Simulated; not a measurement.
TaS2:
```
TaS2
1.0
    1.64993     0.95259     5.95815
   -1.64993     0.95259     5.95815
    0.00000    -1.90518     5.95815
Ta S
1 2
Cartesian
  0.00000   0.00000   2.97898
  0.00000   0.00000  10.50748
  0.00000   0.00000   7.37294
```

Relaxed with PBE+D3(BJ). Special points in fractions of this cell's reciprocal vectors: Γ (0.000, 0.000, 0.000); T (0.500, 0.500, 0.500); H2 (0.816, 0.184, 0.500); H0 (0.500, -0.184, 0.184); L (0.500, 0.000, 0.000); S0 (0.342, -0.342, 0.000); S2 (0.658, 0.000, 0.342); F (0.500, 0.000, 0.500).

Question: List the band energies nearest the Fermi level at these points for DFT-PBE+D3(BJ) with PAW potentials.

Answer: In eV from the Fermi level; about four levels below and three above (degenerate sets whole), none deeper than 8.9 eV; points with the same levels are listed once.

```
k                           below           above
--  -----------------------------  --------------
Γ   -2.38 -2.38 -1.31 -1.31 -0.10  0.60 3.22 3.22
T         -2.43 -2.43 -1.22 -1.22  1.68 3.23 3.23
H2        -4.00 -3.56 -2.91 -1.75  0.69 2.55 4.08
L         -3.01 -1.31 -1.07 -0.33  3.81 4.05 4.65
S0        -4.05 -3.57 -2.81 -1.81  0.72 2.51 4.09
F         -2.84 -2.01 -1.40 -0.27  3.74 4.08 4.33
```

Space group R3m. The workflow started from a Materials Project entry (that database holds measured and hypothetical structures alike); the Crystallography Open Database copy checked does not list it. It is a three-layer (3R) stacking with trigonal-prismatic Ta, not the 2H polytype that is stable at ambient conditions. The cell was relaxed with PBE+D3(BJ) under the symmetry of its start; of distortions, only those at the zone centre were tested. The run is not spin-polarised. With an odd number of electrons in the cell and no spin polarisation, the count alone makes it a metal. Spin–orbit coupling is left out wherever it is not named.

Potentials: the later of the program's two PAW sets.
